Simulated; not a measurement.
An input and the part of its output that reports the observables at the nuclei.

The cell is a COD entry, atoms as given.

```yaml
crystal:
  lattice:
    - [4.893, 0.0, 0.0]
    - [0.0, 4.893, 0.0]
    - [0.0, 0.0, 4.893]
  atoms:
    - { symbol: Si, position: [0.0, 0.0, 0.0] }
    - { symbol: Si, position: [0.5, 0.5, 0.5] }
    - { symbol: Mo, position: [0.25, 0.0, 0.5] }
    - { symbol: Mo, position: [0.5, 0.75, 0.0] }
    - { symbol: Mo, position: [0.75, 0.0, 0.5] }
    - { symbol: Mo, position: [0.5, 0.25, 0.0] }
    - { symbol: Mo, position: [0.0, 0.5, 0.75] }
    - { symbol: Mo, position: [0.0, 0.5, 0.25] }
kpoints:
  mp_grid: { grid: [9, 9, 9] }
scf:
  occupations: { method: fermi_dirac, width: 0.02 }
hamiltonian:
  xc: pbe
  pseudopotentials: { kind: paw }
output:
  forces: true
  stress: true
  populations: true
  efg: { quadrupole_moments_barn: { Mo: -0.022 }, contact_densities: true }
```

```sh
dft run input.yaml --threads 1 --pin off --max-ram 3072MiB --backend cpu --events-out ev --progress --plain --runs-dir out
```

Of the output, the block on the nuclei alone is shown; the set-up, the SCF iterations, energies, forces and stress are cut.

```
--- PAW observables at the nuclei: V_zz in 10²¹ V/m², potentials from the cell's mean, atoms counted from 1 ---
  atom   1  Si V_zz =    -0.000000   η = 0.0000   by run symmetry: forbidden
            electrostatic potential = -1371.973733 V   contact ρ = 12808.181873 e/Å³
  atom   2  Si V_zz =    -0.000000   η = 0.0000   by run symmetry: forbidden
            electrostatic potential = -1371.973733 V   contact ρ = 12808.181873 e/Å³
  atom   3  Mo V_zz =    +4.611402   η = 0.0000   by run symmetry: allowed   C_q = -2.4531 MHz
            electrostatic potential = -6361.495744 V   contact ρ = 595261.449616 e/Å³
  atom   4  Mo V_zz =    +4.611402   η = 0.0000   by run symmetry: allowed   C_q = -2.4531 MHz
            electrostatic potential = -6361.495744 V   contact ρ = 595261.449616 e/Å³
  atom   5  Mo V_zz =    +4.611402   η = 0.0000   by run symmetry: allowed   C_q = -2.4531 MHz
            electrostatic potential = -6361.495744 V   contact ρ = 595261.449616 e/Å³
  atom   6  Mo V_zz =    +4.611402   η = 0.0000   by run symmetry: allowed   C_q = -2.4531 MHz
            electrostatic potential = -6361.495744 V   contact ρ = 595261.449616 e/Å³
  atom   7  Mo V_zz =    +4.611402   η = 0.0000   by run symmetry: allowed   C_q = -2.4531 MHz
            electrostatic potential = -6361.495744 V   contact ρ = 595261.449616 e/Å³
  atom   8  Mo V_zz =    +4.611402   η = 0.0000   by run symmetry: allowed   C_q = -2.4531 MHz
            electrostatic potential = -6361.495744 V   contact ρ = 595261.449616 e/Å³
```

Hardware: 1 thread of Intel Xeon 6975P-C (Granite Rapids) (x86_64; 16 cores open to the job, memory cap 3.0 GiB, no GPU), a shared host with a load of 0.5 a core. Wall time 8.6 s, CPU time 8.6 s, peak memory 0.54 GiB.

With no gap above 0.1 eV, as in a metal, the gradients can converge slowly in k. Without spin–orbit coupling (the program notes it for Mo) the gradients can shift by some per cent, and by up to a factor of two, as the program warns.
